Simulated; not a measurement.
# Notes on MgCrF₆

```
Cr F Mg
1.0
     5.13322   -0.02371    0.01824
    -2.58714    4.33364    0.03829
     0.02938   -2.83407    4.41283
Cr F Mg
1 6 1
Cartesian
  0.0041 0.2032 0.1575
  -1.0498 1.7250 3.4865
  4.0788 -1.7683 3.4381
  2.3036 -0.1758 3.5106
  3.5892 -0.0680 0.9169
  -1.6526 3.0491 0.9089
  0.4531 1.3393 1.2327
  -0.0955 2.9642 2.1013
```

Method: PBE, spin-orbit coupling; PAW, plane waves to 420 eV, 4×5×4 (shifted by 0.5, 0.5, 0.5 steps) mesh, methfessel-paxton occupations (width 0.2624 eV), atoms fixed.

Magnetic state (reached from a saved solution, and it need not be the lowest): Cr1 along (-0.32, -0.89, -0.34).

Q: Give the spin moments.

A: Cr1 1.87 μB of spin moment in Bader basins; net size 2.00 μB a cell.

Q: Which element gives electrons and which takes them?

A: Bader charges in e: Mg +1.78, Cr +2.21, F -0.76 to -0.59. In the mean Cr gives up most and F takes most.

Q: Is there a gap?

A: It is a metal, with about 4.5 states/eV a cell as the mean within 0.25 eV of the Fermi level, mostly Cr d (65 %) and F p (31 %).

Q: Is it stable against the elements?

A: -2.60 eV an atom against the elements' usual phases (free molecules for gases, crystals otherwise, with no correction for O₂ or N₂), so it is bound against them; other compounds may still compete. Relaxing would lower it.

Origin: a strained cell with displaced atoms, so it need not be a known compound. Caveats: semilocal functionals often miss the gap of such magnets; the k mesh is coarse if the cell is a metal; atoms or cell far from equilibrium; wide smearing; the SCF threshold is loose for a stress.

Run time: the run behind this (8 atoms in its input) needed 1.7 min on 4 threads (processor not recorded). The program was a development build.
